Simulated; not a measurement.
The slice is one period of a {100} plane through atoms; its size isn't given.

Calculation: PBEsol (plane waves to 420 eV, PAW, scalar-relativistic). Near the nuclei the fields are pseudised (PAW); where an atom keeps semicore shells as valence, they peak there.

```
|9987544332222222222233445789|
|8876543322222222222223345678|
|7765443322221111122223344567|
|5554433222211111112222334455|
|4444332222111111111222233444|
|4433322221111111111122223334|
|3333222211111111111112222333|
|3322222111110000011111222223|
|2222221111000000000111122222|
|2222211110000000000011112222|
|2222111110000000000011111222|
|2221111100000000000001111122|
|2221111100000000000001111122|
|2221111100000000000001111122|
|2221111100000000000001111122|
|2221111100000000000001111122|
|2222111110000000000011111222|
|2222211110000000000011112222|
|2222221111000000000111122222|
|3322222111110000011111222223|
|3333222211111111111112222333|
|4433322221111111111122223334|
|4444332222111111111222233444|
|5554433222211111112222334455|
|7765443322221111122223344567|
|8876543322222222222223345678|
|9987544332222222222233445789|
|9987544332222222222233445789|
```
Scale: ten equal steps from -1.65 (start of '0') to 1.71 (end of '9'), in the order '0123456789'. Values: log₁₀ of the valence density in e/Å³. The map has 28 points along u (one character each, u = 0 at the left) and 28 along v (v = 0 in the bottom row). The scale is logarithmic, as a density can span decades between atoms and voids.

```
|xxxx-+**%@@@%###%@@@%**+-xxx|
|xxx.=+*#%@@%%###%%@@%#*+=.xx|
|xx.-+**#%@%%#***#%%@%#**+-.x|
|:-=+***#%%%#*****#%%%#***+=-|
|+++***#%%%#*+++++*#%%%#***++|
|*****#%%#*++=====++*#%%#****|
|**###%%#*+=---:---=+*#%%###*|
|%%%%%%#*+=-:::::::-=+*#%%%%%|
|@@@@%%*+=-:.......:-=+*%%@@@|
|@@@%%#+=-:..     ..:-=+#%%@@|
|@@%%#*+-:..       ..:-+*#%%@|
|%%%#*+=-:.         .:-=+*#%%|
|###**+=-:.         .:-=+**##|
|###**+=::.         .::=+**##|
|###**+=-:.         .:-=+**##|
|%%%#*+=-:.         .:-=+*#%%|
|@@%%#*+-:..       ..:-+*#%%@|
|@@@%%#+=-:..     ..:-=+#%%@@|
|@@@@%%*+=-:.......:-=+*%%@@@|
|%%%%%%#*+=-:::::::-=+*#%%%%%|
|**###%%#*+=---:---=+*#%%###*|
|*****#%%#*++=====++*#%%#****|
|+++***#%%%#*+++++*#%%%#***++|
|:-=+***#%%%#*****#%%%#***+=-|
|xx.-+**#%@%%#***#%%@%#**+-.x|
|xxx.=+*#%@@%%###%%@@%#*+=.xx|
|xxxx-+**%@@@%###%@@@%**+-xxx|
|xxxx:+**%@@@%###%@@@%**+:xxx|
```
Scale: ten equal steps from 0.03 (start of ' ') to 0.46 (end of '@'), in the order ' .:-=+*#%@'. Values: electron localisation function (ELF). The map has 28 points along u (one character each, u = 0 at the left) and 28 along v (v = 0 in the bottom row). Points within 0.5 Å of a nucleus are blanked (x), as the pseudised field means little there.

Question: Which relaxed crystal do these maps come from?
A) hypothetical Hf (diamond)
B) hypothetical Rh (diamond)
C) hypothetical Zr (diamond)
D) hypothetical Ga (diamond)

Answer: D, hypothetical Ga (diamond). Atoms on the slice: Ga at (0.00, 0.00)

All were relaxed with their symmetry unable to fall. Ga was placed on the diamond prototype; in this space group it isn't among the measured cells at hand, so it is a hypothetical phase, unless it forms under other conditions. Hf is run without spin polarisation. Hf was placed on the diamond prototype; in this space group it isn't among the measured cells at hand, so it is a hypothetical phase, unless it forms under other conditions; the measured ambient cells at hand have space group No. 194. Rh is run without spin polarisation. Rh was placed on the diamond prototype; in this space group it isn't among the measured cells at hand, so it is a hypothetical phase, unless it forms under other conditions; the measured ambient cells at hand have space group No. 225. Spin-orbit coupling is left out. Zr is run without spin polarisation. Zr was placed on the diamond prototype; in this space group it isn't among the measured cells at hand, so it is a hypothetical phase, unless it forms under other conditions; at ambient conditions Zr is hexagonal close-packed (space group No. 194), and its body-centred cubic form (No. 229) is a high-temperature phase.
